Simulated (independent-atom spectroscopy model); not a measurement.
**Angle-resolved photoemission from 1.1 nm PbS on InP**

Simulated: angle-resolved photoelectron peak ratio of a uniform film on a substrate, with effective attenuation lengths from TPP-2M inelastic mean free paths (nominal band gaps) corrected for elastic scattering by the single-scattering albedo, Dirac-Hartree-Slater cross sections, magic-angle geometry in the dipole approximation. Angles are from the surface normal. Film PbS (7.37 g/cm³) on InP (4.81 g/cm³), photon energy 1486.7 eV, peaks Pb 4d5/2 (film) and In 3d5/2 (substrate).

Attenuation lengths: 1.84 nm for the film peak in the film, 1.80 nm for the substrate peak in the film and 1.98 nm in the substrate.

The ratio is R = R∞·[1 − exp(−d/(L_f cos θ))]/exp(−d/(L_s cos θ)), with L_f and L_s the first two lengths and R∞ = 0.8661 the ratio of the bulk signals, which holds the third.

```
emission angle (°)  film/substrate ratio
                 0                 0.719
                10                 0.734
                20                 0.782
                30                 0.876
                40                  1.04
                45                  1.18
                50                  1.36
                55                  1.63
```
